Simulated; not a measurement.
Crystals of one space group, with the same sites and like axis ratios (P6/mmm), relaxed and computed with PBE (plane waves, PAW).

```json
[
 {"crystal": "TiSi", "a (Å)": "5.456", "V (Å³/atom)": "18.18", "B₀ by P(V) fit (GPa)": "110", "ΔH_f (eV/atom)": "-0.19"},
 {"crystal": "NbSi", "a (Å)": "5.580", "V (Å³/atom)": "19.32", "B₀ by P(V) fit (GPa)": "139", "ΔH_f (eV/atom)": "-0.09"},
 {"crystal": "SiRh", "a (Å)": "___", "V (Å³/atom)": "___", "B₀ by P(V) fit (GPa)": "___", "ΔH_f (eV/atom)": "___"},
 {"crystal": "TaSi", "a (Å)": "5.575", "V (Å³/atom)": "19.17", "B₀ by P(V) fit (GPa)": "151", "ΔH_f (eV/atom)": "-0.04"}
]
```

**Question.** What belongs in the gaps?

**Answer.** 
- SiRh, a (Å): 5.313
- SiRh, V (Å³/atom): 15.63
- SiRh, B₀ by P(V) fit (GPa): 180
- SiRh, ΔH_f (eV/atom): -0.49

Constructed cells (a structure type filled with these elements, in neither database checked): TiSi, P6/mmm (Ti on 3f, Si on 1a, Si on 2d); NbSi, P6/mmm (Nb on 3f, Si on 1a, Si on 2d); SiRh, P6/mmm (Rh on 3f, Si on 1a, Si on 2d); TaSi, P6/mmm (Ta on 3f, Si on 1a, Si on 2d). Unstable at this level: SiRh, P6/mmm (Rh on 3f, Si on 1a, Si on 2d). All cells were relaxed under the symmetry of their starts (and spin orders); stability against distortions was not tested throughout. Rows with no word on spin ran without spin polarisation. Scalar-relativistic: spin–orbit coupling is off unless named, which matters more the heavier the elements.

Potentials: the later of the program's two PAW sets.

Formation energies count from the lowest solids of the elements computed at the same level, not from gases.
